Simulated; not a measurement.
Calculated ¹⁹⁷Au nuclear quadrupole resonance for Zn₈Au₅

Cell: a COD entry.

Space group I-43m (No. 217); a = 9.2700 Å.

| site | Wyckoff | site symmetry | x | y | z |
| --- | --- | --- | --- | --- | --- |
| Zn1 | 8c | .3m | 0.1089 | 0.1089 | 0.1089 |
| Zn5 | 24g | ..m | 0.3128 | 0.3128 | 0.0366 |
| Au17 | 8c | .3m | 0.3280 | 0.3280 | 0.3280 |
| Au21 | 12e | 2.mm | 0.3558 | 0.0000 | 0.0000 |

One atom of each set is listed; the run and its k-mesh use a cell of 26 atoms with edges of 8.03, 8.03, 8.03 Å.

The numbers come from a DFT calculation (PBE, plane waves and PAW, scalar-relativistic, 420 eV cutoff, Γ-centred 5×5×5 k-points, Fermi–Dirac smearing 0.05 eV).

¹⁹⁷Au: I = 3/2, Q = 547.0 mb (year-2017 value). Static lattice, zero field.

**Question.** Predict the zero-field ¹⁹⁷Au lines of each site.

**Answer.** For I = 3/2 there is one line, ν = (|C_Q|/2)(1 + η²/3)^½.

```
site  atoms  V_zz (10²¹ V/m²)  C_Q (MHz)     η  line frequencies (MHz)
Au17      4              7.03       92.9  0.00                    46.5
Au21      6             13.54        179  0.83                    99.4
```

An axis of threefold or higher order runs through Au17, so V_zz lies along it and η is zero.

At this cell the PBE pressure is 7 GPa, so with PBE the cell would grow if it were relaxed. The largest force is 0.8 eV/Å, so the atoms aren't at the calculated equilibrium and relaxing them would move these values. With no gap above 0.1 eV, as in a metal, the gradients can converge slowly in k. Spin–orbit coupling is left out, which by the program's warning shifts gradients at and beside heavy atoms such as Au by some per cent, and by up to a factor of two.

Hardware: 2 threads of Arm Neoverse N1 (aarch64; 36 cores open to the job, memory cap 5.0 GiB, no GPU), a shared host with a load of 0.9 a core. Wall time 3.5 min, CPU time 6.8 min, peak memory 1.5 GiB.
